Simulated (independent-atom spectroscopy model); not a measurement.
Simulated: angle-resolved photoelectron peak ratio of a uniform film on a substrate, with effective attenuation lengths from TPP-2M inelastic mean free paths (nominal band gaps) corrected for elastic scattering by the single-scattering albedo, Dirac-Hartree-Slater cross sections, magic-angle geometry in the dipole approximation. Angles are from the surface normal. Film Bi₂Se₃ (6.23 g/cm³) on SiO₂ (2.2 g/cm³), photon energy 9251.7 eV, peaks Bi 3p3/2 (film) and Si 1s (substrate).

Attenuation lengths: 8.71 nm for the film peak in the film, 10.4 nm for the substrate peak in the film and 15.2 nm in the substrate.

Question: The model is R = R∞·[1 − exp(−d/(L_f cos θ))]/exp(−d/(L_s cos θ)), with L_f and L_s the lengths of the film and substrate peaks in the film, and R∞ = 2.077 the ratio of the two bulk signals. How thick is the film?

```
emission angle (°)  film/substrate ratio
                 0                  36.0
                10                  37.7
                20                  43.5
                30                  56.9
                40                  88.6
                45                   122
                50                   184
```

Answer: d = 30 nm. At normal emission 1 − exp(−d/L_f) = 0.968 and exp(−d/L_s) = 0.0559, which gives R ≈ 36.0.
